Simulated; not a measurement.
IrW (rock salt, Fm-3m) at seven volumes, PBEsol in a plane-wave PAW code, scaled uniformly. One row is withheld.

```csv
V (Å³/atom),P (GPa)
15.511,31.11
16.022,19.01
16.533,8.73
17.045,0.00
17.556,-7.41
18.067,-13.69
18.579,?
```

Fit the shown pressures and predict the withheld one.

Third-order Birch–Murnaghan: P = (3/2)B₀(x^(7/2) − x^(5/2))[1 + (3/4)(B′ − 4)(x − 1)] with x = (V₀/V)^(2/3). Least squares on the six rows gives V₀ = 17.045 Å³/atom, B₀ = 267.5 GPa, B′ = 4.43. At V = 18.579, x = 0.9442 and P = -19.06 GPa. The run itself gave -19.01 GPa.

The start of the workflow was typed in or built on a structure type; neither database checked (COD, Materials Project) lists it. COD files the formula under space group No. 51. Whether it is the stable phase at ambient conditions was not checked. Symmetry was held in the PBEsol relaxation. At this level the phase is mechanically unstable. No spin polarisation was allowed. Its formation energy is positive at this level, so the cell may be metastable or incomplete. Scalar-relativistic: spin–orbit coupling is off unless named, which matters more the heavier the elements.

Potentials: the earlier of the program's two PAW sets. The files were generated under PBE; for other functionals the program regenerates the frozen cores, and for LDA and PBEsol the local potential too.
